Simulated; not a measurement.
Data:

TiAl:
Space group P4/mmm (No. 123); a = 2.8218 Å, b = 2.8218 Å, c = 4.0774 Å, α = 90.00°, β = 90.00°, γ = 90.00°

```tsv
atom	site	symmetry	x	y	z
Al	1d	4/mmm	0.5000	0.5000	0.5000
Ti	1a	4/mmm	0.0000	0.0000	0.0000
```

This is the PBE-relaxed structure.

Q: All from plane-wave PAW PBE, unless another level is named. Estimate the formation energy from the elements (no fitted shifts).

A: -0.40 eV/atom.

Q: And the density of states at the Fermi level?

A: 0.90 states/eV per atom (mean over ±0.08 eV).

The cell was relaxed with PBE under the symmetry of its start. No spin polarisation was allowed. Axis ratios of metals converge slowly with the k-mesh, so a and c are less sure than the volume. The references are the lowest solids computed at this level, not always the standard phases.

Potentials: the later of the program's two PAW sets.
